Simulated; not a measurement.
Input and command of a calculation (plane waves; scalar-relativistic PAW potentials unless the input names others):

```yaml
crystal:
  lattice:
    - [4.7752265569, 0.0, 0.0]
    - [-2.3876132785, 4.1354675071, 0.0]
    - [0.0, 0.0, 4.9363991178]
  atoms:
    - { symbol: Zr, position: [0.0, 0.0, 0.0] }
    - { symbol: Ti, position: [0.0, 0.0, 0.5] }
    - { symbol: Ti, position: [0.3333333333, 0.6666666667, 0.0] }
    - { symbol: Ti, position: [0.6666666667, 0.3333333333, 0.0] }
basis:
  ecutwfc: 420
kpoints:
  mp_grid: { grid: [12, 12, 10] }
hamiltonian:
  xc: pbe
scf:
  occupations: { method: gaussian, width: 0.1 }
  mixing_beta: 60
  max_iter: 75
output:
  forces: true
  eigenvalues: true
  stress: true
```

```bash
dft run input.yaml --threads 1 --pin off --max-ram 2560MiB --backend cpu --events-out ev --progress --plain --runs-dir out
```

Q: Will this input run?

A: The program refuses it, because of a keyword of another program (scf.mixing_beta: not typed → 60). Without that key it is accepted.

Abridged log:
```
Error: YAML parse error: error: line 19 column 3: unknown field `mixing_beta`, expected one of max_iter, algorithm, n_extra_bands, self_checks, convergence, lower_state_search, omitted_lower_state_checks, lower_solution_reach, mixing, occupations, eigensolver, initial_density, exx
  --> <input>:19:3
   |
17 | scf:
18 |   occupations: { method: gaussian, width: 0.1 }
19 |   mixing_beta: 60
   |   ^ unknown field `mixing_beta`, expected one of max_iter, algorithm, n_extra_bands, self_checks, convergence, lower_state_search, omitted_lower_state_checks, lower_solution_reach, mixing, occupations, eigensolver, initial_density, exx
20 |   max_iter: 75
21 | output:
   |
```